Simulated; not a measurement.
WSi$_{2}$ (space group P6_222)

```yaml
crystal:
  lattice:
    - [4.55091, 0.00000, 0.00000]
    - [-2.27546, 3.94120, 0.00000]
    - [0.00000, 0.00000, 6.56618]
  atoms:
    - { symbol: Si, position: [0.83613, 0.67225, 0.50000] }
    - { symbol: Si, position: [0.16387, 0.83613, 0.83333] }
    - { symbol: Si, position: [0.32775, 0.16387, 0.16667] }
    - { symbol: Si, position: [0.16387, 0.32775, 0.50000] }
    - { symbol: Si, position: [0.83613, 0.16387, 0.83333] }
    - { symbol: Si, position: [0.67225, 0.83613, 0.16667] }
    - { symbol: W, position: [0.00000, 0.50000, 0.16667] }
    - { symbol: W, position: [0.50000, 0.00000, 0.50000] }
    - { symbol: W, position: [0.50000, 0.50000, 0.83333] }
```

The atoms move by Q₁u₁ + Q₂u₂ at fixed cell; u₁ and u₂ are patterns at Γ from a DFPT run on an 8×8×4 k mesh.

```
atom                       u₁                       u₂
----  -----------------------  -----------------------
Si1    (-0.952, 0.000, 0.307)   (0.000, -0.379, 0.000)
Si2    (0.476, 0.824, -0.307)   (0.438, 0.381, -0.031)
Si3    (0.476, -0.824, 0.307)  (-0.438, 0.381, -0.031)
Si4   (-0.952, 0.000, -0.307)   (0.000, -0.379, 0.000)
Si5     (0.476, 0.824, 0.307)    (0.438, 0.381, 0.031)
Si6   (0.476, -0.824, -0.307)   (-0.438, 0.381, 0.031)
W7     (-0.055, 0.096, 0.000)   (-0.832, 0.442, 0.000)
W8      (0.110, 0.000, 0.000)   (0.000, -1.000, 0.000)
W9    (-0.055, -0.096, 0.000)    (0.832, 0.442, 0.000)
```

The numbers are results of LDA (plane waves to 420 eV, PAW, scalar-relativistic), not measurements. k mesh 7×7×4 (Γ-centred), Fermi-Dirac smearing 0.05 eV. The energy includes the smearing's −TS. With partly filled bands, energies and forces of such displacements shift with the k mesh and the smearing. At this level the bands of WSi2 touch or barely overlap. Spin-orbit coupling is left out, though W is heavy. This structure of WSi2 comes from the Materials Project and wasn't matched to a measured cell, so whether it has been observed is unchecked; the measured ambient cells at hand have space group No. 139. WSi2 is run without spin polarisation. WSi2 was relaxed with its symmetry unable to fall. The zero of ΔE is the undisplaced structure. Axes are in Å.

| ΔE (eV/cell) | Q₁ = -0.090 | Q₁ = -0.060 | Q₁ = -0.030 | Q₁ = 0.000 | Q₁ = 0.030 | Q₁ = 0.060 | Q₁ = 0.090 |
|---|---|---|---|---|---|---|---|
| Q₂ = -0.090 | 0.428 | 0.304 | 0.230 | 0.205 | 0.230 | 0.304 | 0.428 |
| Q₂ = -0.060 | 0.314 | 0.190 | (withheld) | 0.092 | (withheld) | 0.190 | 0.314 |
| Q₂ = -0.030 | 0.245 | (withheld) | 0.048 | (withheld) | 0.048 | (withheld) | 0.245 |
| Q₂ = 0.000 | (withheld) | 0.098 | (withheld) | 0.000 | (withheld) | 0.098 | (withheld) |
| Q₂ = 0.030 | 0.245 | (withheld) | 0.048 | (withheld) | 0.048 | (withheld) | 0.245 |
| Q₂ = 0.060 | 0.314 | 0.190 | (withheld) | 0.092 | (withheld) | 0.190 | 0.314 |
| Q₂ = 0.090 | 0.428 | 0.304 | 0.230 | 0.205 | 0.230 | 0.304 | 0.428 |

Problem. What belongs in the gaps?

Solution. 
- Q₂ = -0.060, Q₁ = -0.030: 0.117
- Q₂ = -0.060, Q₁ = 0.030: 0.117
- Q₂ = -0.030, Q₁ = -0.060: 0.121
- Q₂ = -0.030, Q₁ = 0.000: 0.023
- Q₂ = -0.030, Q₁ = 0.060: 0.121
- Q₂ = 0.000, Q₁ = -0.090: 0.222
- Q₂ = 0.000, Q₁ = -0.030: 0.024
- Q₂ = 0.000, Q₁ = 0.030: 0.024
- Q₂ = 0.000, Q₁ = 0.090: 0.222
- Q₂ = 0.030, Q₁ = -0.060: 0.121
- Q₂ = 0.030, Q₁ = 0.000: 0.023
- Q₂ = 0.030, Q₁ = 0.060: 0.121
- Q₂ = 0.060, Q₁ = -0.030: 0.117
- Q₂ = 0.060, Q₁ = 0.030: 0.117

(For displaced atoms, the force is minus the slope of the energy, and its curvature is a force constant, which sets phonon frequencies.)
